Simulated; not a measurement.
# Field gradients of Cd5B3ClO9 from run to run

Cell of run 1: a COD entry, taken as it stands.

```cif
data_Cd5B3ClO9
_symmetry_space_group_name_H-M 'Cm'
_symmetry_Int_Tables_number 8
_cell_length_a 8.1720
_cell_length_b 16.0610
_cell_length_c 3.4741
_cell_angle_alpha 90.000
_cell_angle_beta 99.294
_cell_angle_gamma 90.000
loop_
_atom_site_label
_atom_site_type_symbol
_atom_site_symmetry_multiplicity
_atom_site_Wyckoff_symbol
_atom_site_fract_x
_atom_site_fract_y
_atom_site_fract_z
Cd1 Cd 4 b 0.1386 0.8719 0.4308
Cd3 Cd 4 b 0.5133 0.1756 0.0885
Cd5 Cd 2 a 0.7107 0.0000 0.6861
B6 B 2 a 0.3775 0.0000 0.0220
B7 B 4 b 0.3313 0.6988 0.6622
Cl Cl 2 a 0.9488 0.0000 0.2918
O10 O 4 b 0.2991 0.9244 0.9793
O12 O 2 a 0.5490 0.0000 0.1242
O13 O 4 b 0.6909 0.1476 0.6506
O15 O 4 b 0.4837 0.3204 0.8742
O17 O 4 b 0.3189 0.7717 0.4552
```

One atom of each set is listed; the run and its k-mesh use a cell of 18 atoms with edges of 9.01, 9.01, 3.47 Å.

Relaxed positions (PBE, cell held):

Cd1 (0.1377, 0.8719, 0.4336)
Cd3 (0.5128, 0.1758, 0.0877)
Cd5 (0.7128, 0.0000, 0.6899)
B6 (0.3789, 0.0000, 0.0262)
B7 (0.3295, 0.6984, 0.6630)
Cl (0.9508, 0.0000, 0.2884)
O10 (0.3002, 0.9238, 0.9805)
O12 (0.5498, 0.0000, 0.1257)
O13 (0.6914, 0.1467, 0.6534)
O15 (0.4837, 0.3197, 0.8747)
O17 (0.3172, 0.7707, 0.4448)

All runs are DFT with the program (plane waves and PAW, scalar-relativistic unless spin–orbit coupling is named, Γ-centred meshes, Fermi–Dirac smearing where given) in this cell.

Run 1: PBE, atoms as given; 420 eV, 4×4×7 k-points, smearing 0.02 eV.
Run 2: PBE, atoms relaxed; 420 eV, 4×4×7 k-points, smearing 0.02 eV.
Run 3: r2SCAN, at the relaxed atoms; 500 eV, 4×4×7 k-points, smearing 0.02 eV.
Run 4: LDA, at the relaxed atoms; 420 eV, 4×4×7 k-points, smearing 0.02 eV.

| run | Cd3 V_zz (η) | Cd5 V_zz (η) | Cl V_zz (η) | O13 V_zz (η) |
| --- | --- | --- | --- | --- |
| 1 | 4.28 (0.44) | -4.89 (0.09) | 4.80 (0.55) | 4.55 (0.96) |
| 2 | 3.43 (0.95) | -4.36 (0.09) | 4.68 (0.60) | -4.40 (0.99) |
| 3 | ? | ? | ? | ? |
| 4 | 3.29 (0.96) | -4.17 (0.12) | 4.79 (0.60) | -4.18 (0.92) |

V_zz in 10²¹ V/m²; 4 of the 11 sets of like atoms are followed.

(1) Estimate the row of run 3.

Answers

(1) Cd3: -3.83 (0.97); Cd5: -4.69 (0.03); Cl: 4.36 (0.61); O13: -4.66 (0.97). It lies nearest to run 2, from whose tensors on these sites it differs by 0.48 at most (largest principal value of the difference, on Cd3). Taken one at a time, the positions of the atoms (as given or relaxed) move the tensors on these sites by up to 1.19 (largest principal value of the change, on Cd3), the functional (between the two that differ most) by 0.61 (Cd3). On some sites the largest principal value moves to another axis from run to run, and the sign of V_zz can flip with it. On O13 η is near 1, so the change of sign is little more than a relabelling of axes. On Cd5 V_xx and V_yy change places between runs (or their axes turn by over 50°), so η hides a larger change.

Without spin–orbit coupling (the program notes it for Cd) the gradients can shift by some per cent, and by up to a factor of two, as the program warns. In run 1 the atoms aren't at the calculated equilibrium (largest force 0.57 eV/Å). The cell isn't the equilibrium one in runs 1, 2, 4 (calculated pressure 6, 5, -5 GPa), and the entry's cell may itself be off.

Cost: 4 timed runs behind this (inputs of 18 atoms) needed 2 to 8 min of wall time each, on one thread of Intel Xeon Platinum 8375C (Ice Lake). Launch command: `dft run input.yaml --threads 1 --pin off --max-ram 3072MiB --backend cpu --events-out ev --progress --plain --runs-dir out`. The hosts were shared, and the program was a development build.
